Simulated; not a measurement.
# AcAs in the WC-type structure

Computed with an electronic-structure code (plane waves, PAW, 600 eV cutoff): r²SCAN, scalar-relativistic, no spin polarisation, Γ-centred 10×10×8 mesh, 0.05 eV Gaussian smearing; PAW files: the program's generated set soft_2.

```
Ac As
1.0
     4.38405    0.00000    0.00000
    -2.19203    3.79670    0.00000
     0.00000    0.00000    4.01946
Ac As
1 1
Direct
  0.00000 0.00000 0.00000
  0.66667 0.33333 0.50000
```

This is a trial structure made by placing the elements on a prototype's sites, so it needn't be the stable form.

The run above is the reference. The same cell was run again with other input settings; several of them aren't fit for production, so the rows show the settings' effect and aren't properties of the material.

```tsv
keys changed	outcome	ΔE (meV/atom)	P (GPa)	gap on the mesh (eV)	cell moment (μB)	largest force component (eV/Å)	SCF iterations	rough core-seconds	new warnings
none (reference)	converged	0.0	0.0	0.12	–	0.000	–	–	–
hamiltonian.hubbard: {"sites": [{"species": "Ac", "l": "f", "u_eff": 6.0}], "double_counting": "fll"}; basis.ecutwfc: 600 → "700 eV"	converged	–	2.8	0.17	–	0.000	8	40	–
hamiltonian.hubbard: {"sites": [{"species": "Ac", "l": "f", "u_eff": 6.0}], "double_counting": "fll"}; scf.convergence.dr2_threshold: 1e-09	converged	–	2.8	0.17	–	0.000	9	40	stress scf threshold loose
hamiltonian.dispersion: "d3bjatm"	converged	–	-1.4	0.12	–	0.000	9	30	–
basis.ecutwfc: 600 → "51.4 Ry"	converged	-0.9	0.0	0.12	–	0.000	9	60	–
scf.n_extra_bands: 32	converged	0.0	0.0	0.12	–	0.000	8	40	–
crystal.symmetry: {"detect": false}	converged	0.0	0.0	0.12	–	0.000	9	170	–
```

ΔE is the energy with the smearing extrapolated to zero. It is left out where the change alters the Hamiltonian or the spin treatment. The varied runs start from atomic densities (corrected by the program's trained start where that serves), with the default search for lower states unless a row changes it.

(1) What happens with these changes: basis.xc_grid: 4; scf.algorithm: "direct_min"; hamiltonian.pseudopotentials: {"kind": "paw", "source": "jth"}?

(2) What happens with these changes: basis.xc_grid: 3; basis.ecutwfc: 600 → "300 eV"?

Answers:

(1) outcome refused, SCF iterations 0, rough core-seconds 0.1.

(2) outcome converged, ΔE (meV/atom) 2018.1, P (GPa) 0.4, gap on the mesh (eV) 0.12, largest force component (eV/Å) 0.000, SCF iterations 9, rough core-seconds 15, new warnings cutoff below recommended.

The pair part of a dispersion correction pulls inward (a three-body part mostly pushes out), and in metals and ionic crystals with large ions it often overbinds.

1 further run (cut off, refused for memory, with changed atoms or starts, or in doubt) is left out.

For this crystal the k-mesh misses a band edge: under r²SCAN at the relaxed cell a band path gives a gap of 0.02 eV (close to the smearing width) where the mesh alone gives 0.12 eV, so gaps on the mesh are upper bounds.

Of the reference: Spin–orbit coupling, which matters for such heavy elements, is left out.

Hardware for the timed runs behind this: 2 threads of Arm Neoverse V2. The hosts were shared, and the program was a development build.
